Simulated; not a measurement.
CrSnS3:
```
CELL_PARAMETERS angstrom
      6.27151     0.00000     0.00000
     -3.13576     5.43129     0.00000
      0.00000     0.00000    32.00000
ATOMIC_POSITIONS crystal
  Sn 0.00000 0.00000 0.54202
  Sn 0.00000 0.00000 0.45798
  Cr 0.33333 0.66667 0.50000
  S  0.39431 0.39431 0.45281
  S  0.00000 0.60569 0.45281
  S  0.60569 0.00000 0.45281
  Cr 0.66667 0.33333 0.50000
  S  0.60569 0.60569 0.54719
  S  0.00000 0.39431 0.54719
  S  0.39431 0.00000 0.54719
```
The run is spin-polarised; directions of the spins, atom by atom: 0 0 ↑ 0 0 0 ↑ 0 0 0.
Free-standing layer in the xy plane with vacuum along z and no interaction between images.

Relaxed with PBE.

Task: Tabulate the total density of states from PBE (plane waves, PAW).

Result: States/eV per cell of 10 atoms, means over 0.25 eV bins, energy of the bin centre from the valence-band maximum.

```tsv
E (eV)	total
-7.89	5.33
-7.64	0.00
-7.39	0.00
-7.14	0.00
-6.89	0.00
-6.64	5.14
-6.39	2.08
-6.14	0.74
-5.89	0.03
-5.64	0.00
-5.39	1.46
-5.14	5.04
-4.89	7.07
-4.64	6.77
-4.39	6.42
-4.14	5.21
-3.89	8.36
-3.64	8.51
-3.39	11.07
-3.14	9.05
-2.89	11.25
-2.64	9.82
-2.39	8.23
-2.14	5.97
-1.89	6.82
-1.64	14.13
-1.39	4.93
-1.14	10.20
-0.89	7.85
-0.64	5.92
-0.39	3.97
-0.14	1.89
0.11	0.15
0.36	2.46
0.61	4.56
0.86	4.95
1.11	1.46
1.36	11.13
1.61	9.01
1.86	10.37
2.11	8.44
2.36	4.33
2.61	8.12
2.86	4.93
3.11	2.47
3.36	1.64
3.61	3.26
3.86	4.42
4.11	6.83
4.36	9.31
4.61	6.62
4.86	4.14
```

Space group P-31m (CrSiTe3-type). The layer was typed in or built on a layer type; whether it exists free-standing was not checked. The cell was relaxed with PBE under the symmetry of its start; whether a distortion lowers the energy is not shown. Spin order of the final state: ferromagnetic, chosen from 4 collinear starts compared on coarse meshes (ties went to the first, and starts can fall back to one state), not a proven ground state. No Hubbard U is applied. Spin–orbit coupling is left out wherever it is not named.

Potentials: the later of the program's two PAW sets.
